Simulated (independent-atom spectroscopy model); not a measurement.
**Ion backscattering of Dy₄Ga₁₆Co₃**

Material: Dy₄Ga₁₆Co₃, density 8.257 g/cm³ (from a DFT-relaxed cell). Simulated ion backscattering from a thin film (Rutherford cross sections with L'Ecuyer screening, mean atomic weights, no energy loss or resonances); ideal resolution, and atoms about as light as the ion give no peak.

Input settings:

```yaml
task: "rbs"
elements: ["Dy", "Ga", "Co"]
counts: [4, 16, 3]
density: 8.257   # g/cm^3
ion: "He"
ion_energy: 2.0   # MeV
scattering_angle: 165   # deg
```

Conditions: 2 MeV ⁴He ions, scattering angle 165°.

| energy (keV) | assignment | relative intensity | kinematic factor | cross section (b/sr) |
| --- | --- | --- | --- | --- |
| 1531 | Co | 12.6 | 0.7653 | 0.965 |
| 1595 | Ga | 88.5 | 0.7977 | 1.27 |
| 1815 | Dy | 100.0 | 0.9077 | 5.76 |

**Question.** How do the shares of the listed intensity compare with the atomic fractions?

**Answer.** Dy: 49.7 % of the intensity, 17.4 % of the atoms; Ga: 44.0 % of the intensity, 69.6 % of the atoms; Co: 6.3 % of the intensity, 13.0 % of the atoms. The Rutherford cross section grows roughly as Z².
